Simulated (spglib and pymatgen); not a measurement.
Space group Pm-3m (No. 221); a = 4.4645 Å, b = 4.4645 Å, c = 4.4645 Å, α = 90.00°, β = 90.00°, γ = 90.00°

| atom | site | symmetry | x | y | z |
|---|---|---|---|---|---|
| Sc | 3c | 4/mm.m | 0.0000 | 0.5000 | 0.5000 |
| In | 1a | m-3m | 0.0000 | 0.0000 | 0.0000 |
| N | 1b | m-3m | 0.5000 | 0.5000 | 0.5000 |

Question: Which reflections appear in the electron diffraction pattern down [1 -1 0]?

Answer: one of each Friedel pair, out to 0.95 1/Å (kinematic intensities, thin crystal, no double diffraction; above 0.5 % of the strongest):

```
hkl     g (1/Å)  d (Å)  I (%)
------  -------  -----  -----
110       0.317  3.157    5.9
111       0.388  2.578     91
1 1 -1    0.388  2.578     91
002       0.448  2.232    100
112       0.549  1.823    3.4
1 1 -2    0.549  1.823    3.4
220       0.634  1.578     49
113       0.743  1.346     24
1 1 -3    0.743  1.346     24
222       0.776  1.289     31
2 2 -2    0.776  1.289     31
004       0.896  1.116     21
330       0.950  1.052    1.1
114       0.950  1.052    1.1
1 1 -4    0.950  1.052    1.1
```

Structure: Materials Project mp-31055, relaxed with DFT. By spglib and pymatgen, symprec 0.01 Å.
